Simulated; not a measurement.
Co₃O₄:
```yaml
crystal:
  lattice:
    - [0.00000, 3.98761, 3.98761]
    - [3.98761, 0.00000, 3.98761]
    - [3.98761, 3.98761, 0.00000]
  atoms:
    - { symbol: Co, position: [0.37500, 0.87500, 0.87500] }
    - { symbol: Co, position: [0.87500, 0.87500, 0.87500] }
    - { symbol: Co, position: [0.87500, 0.87500, 0.37500] }
    - { symbol: Co, position: [0.87500, 0.37500, 0.87500] }
    - { symbol: Co, position: [0.25000, 0.25000, 0.25000] }
    - { symbol: Co, position: [0.50000, 0.50000, 0.50000] }
    - { symbol: O, position: [0.63736, 0.63736, 0.08791] }
    - { symbol: O, position: [0.11264, 0.66209, 0.11264] }
    - { symbol: O, position: [0.08791, 0.63736, 0.63736] }
    - { symbol: O, position: [0.11264, 0.11264, 0.11264] }
    - { symbol: O, position: [0.63736, 0.08791, 0.63736] }
    - { symbol: O, position: [0.11264, 0.11264, 0.66209] }
    - { symbol: O, position: [0.63736, 0.63736, 0.63736] }
    - { symbol: O, position: [0.66209, 0.11264, 0.11264] }
```
The run is spin-polarised; directions of the spins, atom by atom: 0 0 0 0 ↓ ↑ 0 0 0 0 0 0 0 0.

Relaxed with PBEsol.

### Question
Which orbitals make up the states near the band edges at the PBEsol level (PAW)?

### Answer
Top 1 eV of the valence band: Co 3d 87 %, O 2p 12 %. Bottom 1 eV of the conduction band: Co 3d 75 %, O 2p 18 %. Projections are on Löwdin-orthogonalised atomic valence shells; empty p or d shells of many metals are not among them.

### Question
Tabulate the density of states.

### Answer
States/eV per cell of 14 atoms, in 0.25 eV bins, energy from the valence-band maximum.

```csv
E (eV),total,Co 3d,O 2p,Co 4s
-7.85,4.13,0.67,3.06,0.32
-7.60,11.63,1.88,8.68,0.79
-7.35,13.60,2.48,9.76,1.06
-7.10,9.49,1.69,7.23,0.39
-6.85,11.64,2.43,8.64,0.32
-6.60,9.72,2.91,6.55,0.11
-6.35,6.53,2.10,4.24,0.10
-6.10,10.06,3.06,6.66,0.19
-5.85,17.03,5.57,11.12,0.15
-5.60,24.73,7.95,16.38,0.16
-5.35,8.80,1.62,6.87,0.13
-5.10,12.25,2.49,9.29,0.20
-4.85,7.12,1.46,5.34,0.15
-4.60,6.05,1.27,4.56,0.08
-4.35,7.16,1.29,5.62,0.08
-4.10,8.17,1.10,6.83,0.07
-3.85,11.20,1.55,9.43,0.04
-3.60,4.97,0.45,4.43,0.01
-3.35,0.00,0.00,0.00,0.00
-3.10,0.00,0.00,0.00,0.00
-2.85,0.00,0.00,0.00,0.00
-2.60,0.00,0.00,0.00,0.00
-2.35,5.26,4.88,0.24,0.02
-2.10,9.67,8.80,0.67,0.04
-1.85,14.73,13.09,1.31,0.05
-1.60,12.32,10.66,1.39,0.04
-1.35,12.16,10.81,1.14,0.05
-1.10,18.14,16.25,1.47,0.16
-0.85,28.96,26.24,2.27,0.15
-0.60,20.05,17.57,2.11,0.17
-0.35,21.33,17.64,3.27,0.13
-0.10,9.37,7.55,1.68,0.03
0.15,0.05,0.04,0.01,0.00
0.40,3.45,2.54,0.59,0.08
0.65,15.57,11.92,2.67,0.06
0.90,6.23,4.70,1.05,0.06
1.15,5.15,3.37,1.34,0.06
1.40,15.29,9.65,4.88,0.05
1.65,22.70,13.99,8.02,0.06
1.90,14.02,8.70,4.90,0.04
2.15,5.55,3.27,2.21,0.00
2.40,0.00,0.00,0.00,0.00
2.65,0.00,0.00,0.00,0.00
2.90,0.00,0.00,0.00,0.00
3.15,0.00,0.00,0.00,0.00
3.40,0.00,0.00,0.00,0.00
3.65,0.08,0.00,0.00,0.05
3.90,0.19,0.00,0.01,0.11
4.15,0.27,0.00,0.03,0.16
4.40,0.36,0.00,0.04,0.22
4.65,0.46,0.01,0.06,0.27
4.90,0.57,0.01,0.08,0.34
```

Space group Fd-3m. The workflow started from a Materials Project entry (that database holds measured and hypothetical structures alike); the Crystallography Open Database files this formula in space group No. 227, but the cells were not matched. Its standing as an ambient phase is unchecked. The PBEsol relaxation kept the symmetry of its start, as lowered by the spin order; whether a distortion lowers the energy is not shown. Magnetic state: antiferromagnetic, chosen from 2 collinear starts compared on coarse meshes (ties went to the first, and starts can fall back to one state), not a proven ground state. No Hubbard U is applied.

Potentials: the later of the program's two PAW sets.
